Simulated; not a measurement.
The relaxed structure here is a generated cell of Mo: the first start was made by placing the elements on the sites of a structure type, and the end was not matched to a known phase here, so it may be hypothetical. Known forms of Mo include space group No. 229.

The end point of a relaxation of Mo. Computed with r2SCAN (plane waves to 500 eV, PAW, scalar-relativistic).

```xyz
2
Lattice="0.0000 2.7132 4.4404 1.3202 0.0000 4.4404 1.3202 2.7132 0.0000" Properties=species:S:1:pos:R:3 pbc="T T T"
Mo     1.9802     4.0698     6.6605
Mo     1.3202     2.7132     4.4404
```

### Question
Determine the symmetry and give the standard cell with its independent sites.

### Answer
Space group Fddd, origin choice 1 (No. 70); a = 2.640 Å, b = 5.426 Å, c = 8.881 Å, α = β = γ = 90.00°

| atom | site | symmetry | x | y | z |
|---|---|---|---|---|---|
| Mo | 8b | 222 | 0.5000 | 0.5000 | 0.5000 |

This is the AFLOW prototype A_oF8_70_a.

### Question
Give the shortest distances between elements (the closest pairs, up to four, under 3.6 Å).

### Answer
Mo–Mo 2.64 Å.

```yaml
volume_per_atom: 15.90 Å³
density: 10.02 g/cm³
band_gap: zero (metallic)
Density of states at the Fermi level: about 0.69 states/eV/atom (0.05 eV Fermi–Dirac broadening, 20×20×20 k-mesh)
```

No spin polarisation in the result.

It was reached from a disturbed copy of a R-3m (No. 166) cell, against which it lies -0.52 eV/atom.
